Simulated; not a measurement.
Te$_{2}$Mo (P6_3/mmc), relaxed and computed with several functionals (plane waves, PAW).

| functional | a (Å) | c (Å) | V (Å³/atom) | gap (eV) | ΔH_f (eV/atom) |
|---|---|---|---|---|---|
| PBE+D3(BJ) | 3.497 | 13.701 | 24.18 | 0.59 | -0.26 |
| PBE | 3.557 | 15.336 | 28.00 | 0.97 | -0.27 |
| r²SCAN | 3.564 | 14.738 | 27.01 | 1.05 | -0.30 |

Weakly bound layers, chains or molecules computed without a dispersion correction, so cells and soft constants are ill determined: Te2Mo, P6_3/mmc (Te on 4f, Mo on 2c) with PBE; Te2Mo, P6_3/mmc (Te on 4f, Mo on 2c) with r²SCAN. All cells were relaxed under the symmetry of their starts (and spin orders); stability against distortions was not tested throughout. Rows with no word on spin ran without spin polarisation. Scalar-relativistic: spin–orbit coupling is off unless named, which matters more the heavier the elements.

Potentials: the later of the program's two PAW sets.

The program is a plane-wave DFT code.

Formation energies count from the lowest solids of the elements computed at the same level, not from gases.
